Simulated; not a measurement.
## From formation energies to a reaction energy: Lu5F3

These are results of DFT PBE, scalar-relativistic, plane waves, PAW, not measurements. All cells share a 420 eV cutoff and Γ-centred k meshes spaced about 0.3 Å⁻¹ or finer (0.25 for metals, 2π included). No spin polarisation.

Energies over the elements count from the elements' standard structures at the same level (F₂ as a molecule), with no fitted energy shifts.

All energies are static (0 K, no zero-point motion).

A trial structure of Lu5F3 (reached from: a cell proposed by chemical analogy; relaxed: space group R-3m (No. 166), a = 3.437 Å, c = 56.135 Å) has a formation energy of -1.434 eV/atom. At its composition the lowest mixture among the elements and 1 reference phase computed alike (others may be missing) consists of these:

```csv
phase,source,ΔE_f (eV/atom)
Lu (solid),element,0.000
LuF3 (P-3m1),Materials Project,-3.975
```

Question: Write the balanced decomposition and find its energy per atom, per formula unit and per mole of formula units.

Answer: Balancing Lu and F gives Lu5F3 → 4 Lu + LuF3. The left side holds 8 atoms, and the products take 4/8 (Lu) and 4/8 (LuF3) of them. The mixture therefore lies at 4/8 × (0.000) + 4/8 × (-3.975) = -1.988 eV/atom. The reaction energy is -1.988 − (-1.434) = -0.554 eV/atom. Times 8 atoms that is -4.432 eV per Lu5F3, and times 96.485 it is -428 kJ per mole of Lu5F3. Decomposition is downhill, so the trial structure is unstable against this mixture.
